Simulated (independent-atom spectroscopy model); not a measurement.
## Cs₂CoS₂: calculated X-ray and electron spectroscopy data

Density 4.017 g/cm³ (from a DFT-relaxed cell); formula mass 389 g/mol; mass fractions Cs 68.4 %, Co 15.2 %, S 16.5 %.

**X-ray optical constants.** With n = 1 − δ + iβ, δ and β are computed by summing Henke factors over the formula unit; they are rough near edges. The attenuation length counts photoabsorption alone, and no critical angle is given where β exceeds 0.3 δ.

| hν (eV) | δ | β | attenuation length (μm) | critical angle (°) |
| --- | --- | --- | --- | --- |
| 379 | 2.615e-03 | 1.046e-03 | 0.249 | – |
| 414 | 2.237e-03 | 8.395e-04 | 0.284 | – |
| 552 | 1.248e-03 | 3.837e-04 | 0.466 | – |
| 676.8 | 6.644e-04 | 2.120e-04 | 0.688 | – |
| 1486.7 | 2.856e-04 | 9.856e-05 | 0.673 | – |
| 6403.8 | 1.687e-05 | 2.708e-06 | 5.69 | 0.333 |
| 10300 | 6.855e-06 | 5.684e-07 | 16.9 | 0.212 |
| 12398.4 | 4.740e-06 | 2.853e-07 | 27.9 | 0.176 |
| 22162.9 | 1.468e-06 | 3.175e-08 | 140 | 0.0982 |

The total electron density is 1.05 per Å³.

**Photoelectron survey.** Peak areas are calculated for a homogeneous solid (computed cross sections, dipole angular factors, TPP-2M paths, tabulated binding energies of the elements, no chemical shifts). The TPP-2M gap parameter is set to 0, which shortens the paths if the solid is an insulator. Listed are full shells bound by more than 14 eV, with kinetic energy above 150 eV and area above 1 % of the strongest (a doublet is listed only if both partners pass the cuts on binding and kinetic energy, and then whole if its stronger partner passes 1 %); Auger lines and the 2s levels of N, O and F are left out, and shallow levels are bands in real solids.

Conditions: photon energy 1253.6 eV, 45° between source and analyser.

```tsv
binding energy (eV)	assignment	relative intensity
22.7	Cs 5s	1.1
58.9	Co 3p3/2	4.5
59.9	Co 3p1/2	2.3
77.5	Cs 4d5/2	22.3
79.8	Cs 4d3/2	15.3
101.0	Co 3s	2.4
161.3	Cs 4p3/2	14.7
162.5	S 2p3/2	8.5
163.6	S 2p1/2	4.3
172.4	Cs 4p1/2	7.0
230.9	S 2s	8.0
232.3	Cs 4s	5.5
726.6	Cs 3d5/2	100.0
740.5	Cs 3d3/2	67.8
778.1	Co 2p3/2	22.8
793.2	Co 2p1/2	11.5
925.1	Co 2s	5.5
1003.0	Cs 3p3/2	24.1
1071.0	Cs 3p1/2	9.1
```

**Photon attenuation.** Calculated by the mixture rule from the Elam, Ravel and Sieber tables (narrow beam).

| hν (keV) | μ/ρ (cm²/g) | half-value layer (mm) | photo (%) | coherent (%) | incoherent (%) |
| --- | --- | --- | --- | --- | --- |
| 1.95 | 1969 | 0.000877 | 99.7 | 0.3 | 0.0 |
| 8.048 | 280.2 | 0.00616 | 99.0 | 1.0 | 0.0 |
| 8.53 | 240.7 | 0.00717 | 98.9 | 1.1 | 0.0 |
| 50 | 9.578 | 0.180 | 95.9 | 2.9 | 1.2 |
| 80 | 2.762 | 0.625 | 91.1 | 4.6 | 4.3 |
| 140.5 | 0.6679 | 2.58 | 76.4 | 7.0 | 16.6 |
| 200 | 0.3132 | 5.51 | 59.5 | 7.9 | 32.6 |
| 348 | 0.1346 | 12.8 | 29.8 | 6.4 | 63.8 |
| 511 | 0.09319 | 18.5 | 15.9 | 4.4 | 79.7 |
